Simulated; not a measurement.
AgW:
```cif
data_AgW
_chemical_formula_sum 'Ag1 W1'
_space_group_name_H-M_alt 'Pm-3m'
_space_group_IT_number 221
_space_group_name_Hall '-P 4 2 3'
_cell_length_a 3.17622
_cell_length_b 3.17622
_cell_length_c 3.17622
_cell_angle_alpha 90.000
_cell_angle_beta 90.000
_cell_angle_gamma 90.000
loop_
_atom_site_label
_atom_site_type_symbol
_atom_site_symmetry_multiplicity
_atom_site_Wyckoff_symbol
_atom_site_fract_x
_atom_site_fract_y
_atom_site_fract_z
_atom_site_occupancy
Ag1 Ag 1 a 0.00000 0.00000 0.00000 1
W1 W 1 b 0.50000 0.50000 0.50000 1
```

Relaxed with PBEsol.

Decompose the optical modes at the zone centre into irreducible representations, and say which are infrared and Raman allowed.

Point group m-3m: Γ_opt = T1u. Infrared: T1u. Raman: none.

Assign frequencies (DFPT, plane-wave PAW PBEsol).

T1u 159 cm⁻¹.

The start of the workflow was typed in or built on a structure type; neither database checked (COD, Materials Project) lists it. Whether it is the stable phase at ambient conditions was not checked. Symmetry was held in the PBEsol relaxation. At this level the phase is mechanically unstable. No spin polarisation was allowed. Its formation energy is positive at this level, so the cell may be metastable or incomplete. As this level gives no gap, phonon frequencies hold no LO–TO term and depend on the k-mesh and smearing (Fermi–Dirac, 0.1 eV here). Spin–orbit coupling is left out wherever it is not named.

Potentials: the earlier of the program's two PAW sets. The files were generated under PBE; for other functionals the program regenerates the frozen cores, and for LDA and PBEsol the local potential too.
